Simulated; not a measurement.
# Settings compared: KLuB₂O₆

Run with:

```bash
dft run input.yaml --threads 1 --pin off --max-ram 2560MiB --backend cpu --events-out ev --progress --plain --runs-dir out
```

The input file (plane waves):

```yaml
crystal:
  lattice:
    - [2.573767, 4.457894, 0.0]
    - [-2.573767, 4.457894, 0.0]
    - [-2.573767, 1.485961, 5.599661]
  atoms:
    - { symbol: K, position: [0.0, 0.0, 0.0] }
    - { symbol: Lu, position: [0.5, 0.0, 0.5] }
    - { symbol: B, position: [0.7658, 0.4684, 0.2974] }
    - { symbol: B, position: [0.2342, 0.5316, 0.7026] }
    - { symbol: O, position: [0.0767, 0.2869, 0.2905] }
    - { symbol: O, position: [0.6364, 0.7862, 0.2905] }
    - { symbol: O, position: [0.5774, 0.3459, 0.2905] }
    - { symbol: O, position: [0.9233, 0.7131, 0.7095] }
    - { symbol: O, position: [0.3636, 0.2138, 0.7095] }
    - { symbol: O, position: [0.4226, 0.6541, 0.7095] }
  symmetry: { tolerance: 0.0003 }
kpoints:
  mp_grid: { grid: [5, 5, 5], shift: [0, 0, 0] }
magnetization:
  spin_polarized: false
scf:
  occupations: { method: fermi_dirac }
hamiltonian:
  pseudopotentials: { kind: paw }
  xc: r2scan
basis:
  ecutwfc: 500
output:
  forces: true
  stress: true
  eigenvalues: true
```

Origin of the cell: a known structure type with other elements, at an estimated volume, so it need not be a known compound.

The smearing width isn't typed, so it takes its default of 0.1 eV.

Output of this run (shortened):

```
SCF iter   1: F=—  HF=-20017.012246 eV  Δρ=5.85e-2  dr2=3.81e0  dr2_τ=1.01e0  defer=39
SCF iter   2: F=—  HF=-20017.604586 eV  Δρ=9.04e-2  dr2=9.96e0  dr2_τ=8.84e-2  defer=63  recentre
SCF iter   3: F=—  HF=-20017.570438 eV  Δρ=8.88e-2  dr2=9.46e0  dr2_τ=8.42e-2  defer=63
SCF iter   4: F=—  HF=-20017.332468 eV  Δρ=6.15e-2  dr2=4.43e0  dr2_τ=2.64e-2  defer=63
SCF iter   5: F=—  HF=-20017.044288 eV  Δρ=6.76e-3  dr2=2.82e-2  dr2_τ=3.27e-3  defer=56
[… 3 lines left out …]
SCF iter   9: F=—  HF=-20017.051534 eV  Δρ=1.68e-4  dr2=3.41e-5  dr2_τ=1.21e-6  defer=56
SCF iter  10: F=—  HF=-20017.051664 eV  Δρ=7.66e-5  dr2=6.77e-6  dr2_τ=3.11e-8  defer=56
SCF iter  11: F=—  HF=-20017.051664 eV  Δρ=1.32e-5  dr2=2.15e-7  dr2_τ=3.00e-9  defer=56
SCF iter  12: F=—  HF=-20017.051664 eV  Δρ=9.52e-6  dr2=1.00e-7  dr2_τ=9.20e-10
SCF iter  13: F=-20017.051664 eV  HF=-20017.051664 eV  Δρ=3.26e-7  dr2=5.62e-11  dr2_τ=9.44e-12
SCF 1 converged in 13 iterations: F = -20017.051664 eV  dr2 = 5.62e-11
SCF converged after 13 iterations
Free energy (F): -20017.051664 eV
Harris-Foulkes:  -20017.051664 eV  (|F-HF|=3.64e-11)
Internal energy: -20016.772326 eV  (E = F + TS)
E sigma→0 (E₀):  -20016.911995 eV
Entropy (-TS):   -0.279337 eV (-27.934 meV/atom)
Fermi energy:    4.373939 eV
--- Per-component energies (eV) ---
  E_band       = -387.542269
  E_kinetic    = 1853.679881
  E_local      = -12078.282876  (includes V_loc(G=0)·N_el)
  E_nonlocal   = 870.767623
  E_hartree    = 4988.688170
  E_xc         = -857.322262
  E_vxc        = -1206.179175  (∫ρ·V_xc dr)
  E_paw        = -9284.062740  (= ΣΔE_a)
  E_vpaw       = 120.535574  (= ΣTr[D̂ρ^β])
  E_aug_tail   = 0.006298  (compensation charges beyond the density's cutoff)
  E_vtau       = 74.553331  (kinetic-family band-sum trace: ∫τ·v_τ [+ j·A + Jᵃ·Aᵃ] dr)
  E_ewald      = -5510.499230
  E_core_change = 0.252808  (= ΣΔE_core)
  E_smearing   = -0.279337  (= −TS)
  Σ components = -20017.051664   (vs F -20017.051664, Δ=0.00e0)
--- Forces (eV/Å), atoms counted from 1 ---
  atom   1  K      0.000000    -0.000000     0.000000
[… 4 lines left out …]
  atom   6  O      4.300569    -2.438221    -1.862564
  atom   7  O     -0.038723     4.943514    -1.862562
  atom   8  O      4.261847     2.505291     1.862564
  atom   9  O     -4.300569     2.438221     1.862564
  atom  10  O      0.038723    -4.943514     1.862562
  max |Σ_I F_I| component: 8.88e-16 eV/Å
--- Stress (GPa, compression-positive) ---
        8.362017       0.000001       0.000000
       -0.000001       8.362017      -0.000003
       -0.000000      -0.000003      18.307679
  P = ⅓ Tr σ = 11.6772 GPa (116.772 kbar)
```

The same input was run again with these changes:

1. `basis.ecutwfc` 500 → "550 eV"; `hamiltonian.xc` r2scan → pbe
2. `magnetization` { spin_polarized: false } → { spin_polarized: true } (starts: ferro); typed moments: K1 3, Lu2 1, B3 3, B4 3, O5 2, O6 2, O7 1, O8 3, O9 1, O10 3
3. `scf.n_extra_bands` default → 16; `basis.ecutwfc` 500 → "44.1 Ry"
4. `basis.ecutrho_ratio` default → 0; `scf.max_iter` default → 75

```tsv
run	end	SCF iterations	P (GPa)	max force component (eV/Å)	moment (μB)	ΔE(σ→0) (meV/atom)
base	converged	13	11.68	4.944	–	0
1	converged	12	15.38	4.697	–	–
2	cut by time	20	–	–	–	–
3	converged	12	11.67	4.945	–	-2.15
4	input refused	0	–	–	–	–
```

Energies are compared only where functional, datasets, charge and starting cell are the same.

Caveats of the base run: no spin, though holes on the anions or broken bonds may carry moments; no spin-orbit coupling, though heavy elements are present; the k mesh is coarse if the cell is a metal.

The base run took 29 s on 1 thread of Arm Neoverse V1, on a shared host, peak memory 0.79 GiB, from the program's own first density.
